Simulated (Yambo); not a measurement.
Yambo run on CsPbCl3 (space group R32, No. 155). The wavefunctions come from this Quantum ESPRESSO step (PBE, PseudoDojo stringent norm-conserving files, scalar-relativistic):

```
&CONTROL
  calculation = 'nscf'
  pseudo_dir = './pseudo'
  outdir = './out'
/
&SYSTEM
  ibrav = 0
  nat = 5
  ntyp = 3
  ecutwfc = 88.0
  ecutrho = 352.0
  occupations = 'fixed'
  force_symmorphic = .true.
  nbnd = 588
/
&ELECTRONS
  conv_thr = 5e-09
  diago_full_acc = .true.
  diago_thr_init = 1e-08
/
ATOMIC_SPECIES
Cl 35.4500 Cl.upf
Cs 132.9055 Cs.upf
Pb 207.2000 Pb.upf
CELL_PARAMETERS angstrom
  3.962917037376   2.287991218305   3.260761106000
 -3.962917037376   2.287991218305   3.260761106000
  0.000000000000  -4.575982436610   3.260761106000
ATOMIC_POSITIONS crystal
Cl   0.500000000000   0.018453333200   0.981546666800
Cl   0.981546666800   0.500000000000   0.018453333200
Cl   0.018453333200   0.981546666800   0.500000000000
Cs   0.500000000000   0.500000000000   0.500000000000
Pb   0.000000000000   0.000000000000   0.000000000000
K_POINTS automatic
2 2 2 0 0 0
```

Yambo input:

```
rim_cut
gw0
dyson
el_el_corr
HF_and_locXC
ppa
em1d
RandQpts= 1000000
RandGvec= 1 Ry
EXXRLvcs= 88 Ry
VXCRLvcs= 352 Ry
Chimod= "HARTREE"
% BndsRnXp
 5 | 587 |
%
NGsBlkXp= 12 Ry
% LongDrXp
 1.0 | 1.0 | 1.0 |
%
PPAPntXp= 27.2114 eV
% GbndRnge
 1 | 587 |
%
GTermKind= "BG"
DysSolver= "n"
ExtendOut
% QPkrange
 1 | 1 | 26 | 27 |
 2 | 2 | 26 | 27 |
 3 | 3 | 26 | 27 |
 4 | 4 | 26 | 27 |
%
```

k points by index: 1 = Γ, 2 = L, 3 = F, 4 = Z.

The o-*.qp file then holds:

```
#    K-point    Band    Eo [eV]    E [eV]    E-Eo [eV]    Vxc [eV]    Vnlxc [eV]    Sc|Eo [eV]    Sc|E [eV]    dSc/dw|Eo [eV]    Re(Z)    Im(Z)
#
    1    26    -2.404027    -3.917902    -1.513875    -14.02438    -18.43147    2.468254    2.893216    -7.637773    0.780830    -0.001512
    1    27    3.457936    3.564276    0.106340    -6.308100    -2.703599    -3.479302    -3.498161    -4.820219    0.849515    -0.001196
    2    26    -1.608384    -2.891901    -1.283518    -15.13645    -18.49181    1.728471    2.071850    -7.279162    0.788949    -0.001425
    2    27    3.082567    3.579630    0.497063    -11.78416    -7.540446    -3.636065    -3.746655    -6.052691    0.818039    -0.001333
    3    26    -0.791636    -1.954017    -1.162380    -15.36094    -18.15972    1.336273    1.636399    -7.025337    0.794799    -0.001378
    3    27    2.610292    3.070744    0.460452    -11.20014    -7.075134    -3.565125    -3.664551    -5.874381    0.822448    -0.001291
    4    26    0.000000    -1.071288    -1.071288    -15.67459    -18.05622    1.039586    1.310341    -6.876726    0.798264    -0.001343
    4    27    2.053606    2.466094    0.412487    -10.36816    -6.379564    -3.490216    -3.576109    -5.664718    0.827693    -0.001266
```
(The two width columns are left out.) Convergence of these settings isn't established.

Spin-orbit coupling is not included.

Geometry relaxed with PBEsol.

The structure is a Materials Project entry; no match was found in the copy of COD used, and its stability was not checked.
